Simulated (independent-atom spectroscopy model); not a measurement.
## Electron backscattering and penetration of Si₃NiMo₁₂

Material: Si₃NiMo₁₂, density 8.995 g/cm³ (from a DFT-relaxed cell). Monte Carlo simulation with 6000 electron tracks, free-atom Dirac elastic cross sections and the Joy-Luo stopping power; no straggling, secondaries or channelling.

Beam tilt 30° from the normal.

```tsv
beam (keV)	backscatter coefficient	mean exit energy / beam energy	depth holding 99 % of tracks (nm)	median deposition depth (nm)	radius holding 90 % of exits (nm)
2	0.38	0.71	30	8.3	15
3	0.39	0.72	53	15	28
7	0.39	0.73	190	54	100
```

Run: 0.43 s of CPU time on 1 thread of Intel(R) Xeon(R) Processor @ 2.60GHz (shared host), peak memory 0.87 GiB.
